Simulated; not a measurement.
**Is this Ag3Sb2 stable against decomposition?**

The calculation used an electronic-structure code, DFT PBE, scalar-relativistic, plane waves, PAW. All cells share a 420 eV cutoff and Γ-centred k meshes spaced about 0.3 Å⁻¹ or finer (0.25 for metals, 2π included). No spin polarisation.

Formation energies are uncorrected and refer to the elements' standard structures at the same level.

All energies are static (0 K, no zero-point motion). Spin–orbit coupling, which can matter for Sb, is left out.

The competitors are the elements and 1 reference phase of this chemical system (from databases or known types: Ag3Sb), relaxed at the same level; other known phases may be missing.

The candidate was reached from: random cell.

```yaml
crystal:
  lattice:
    - [4.40982, -2.45003, 0.00000]
    - [4.40982, 2.45003, 0.00000]
    - [-0.22273, 0.00000, 5.55088]
  atoms:
    - { symbol: Ag, position: [0.10111, 0.10111, 0.22674] }
    - { symbol: Ag, position: [0.50000, 0.50000, 0.00000] }
    - { symbol: Ag, position: [0.89889, 0.89889, 0.77326] }
    - { symbol: Sb, position: [0.22386, 0.22386, 0.71658] }
    - { symbol: Sb, position: [0.77614, 0.77614, 0.28342] }
```

Question: Where does it stand against these competitors?

Answer: Not stable. Its formation energy is 0.093 eV/atom. The lowest competing mixture at this composition is this:

```tsv
phase	space group	source	share of atoms	ΔE_f (eV/atom)
Ag	-	element	0.6000	-0.0048
Sb	-	element	0.4000	-0.0015
```

The lowest database cells of Ag (-0.0048) and Sb (-0.0015) lie slightly below the reference, hence the non-zero entries.

The mixture lies at -0.003 eV/atom, and the candidate lies 96 meV/atom above it. The candidate matches no cell in the subsets of the Crystallography Open Database and the Materials Project at hand. It is metastable at best. Phonons aren't part of this comparison.
